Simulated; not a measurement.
Question: BaTiO$_{3}$ in space group R3m (No. 160; Ba on 3a, Ti on 3a, O on 9b) is relaxed with r²SCAN (plane waves, PAW). What lattice parameters of the conventional cell result?

Answer: a = 5.681 Å, c = 6.994 Å.

Question: Give the free coordinates with the occupied sites.

Answer: In one choice of origin and axes:

```json
[
 {"atom": "Ba", "site": "3a", "symmetry": "3m", "x": "0.0000", "y": "0.0000", "z": "0.0012"},
 {"atom": "Ti", "site": "3a", "symmetry": "3m", "x": "0.0000", "y": "0.0000", "z": "0.5147"},
 {"atom": "O", "site": "9b", "symmetry": ".m", "x": "0.1699", "y": "0.3397", "z": "0.3184"}
]
```

Question: Is it a metal or does it have a gap at this level?

Answer: A gap of 2.87 eV, indirect.

This is a known low-temperature phase of the composition, computed here at zero pressure and temperature. The cell was relaxed with r²SCAN under the symmetry of its start; of distortions, only those at the zone centre were tested. The run is not spin-polarised. Scalar-relativistic: spin–orbit coupling is off unless named, which matters more the heavier the elements.

Potentials: the earlier of the program's two PAW sets.
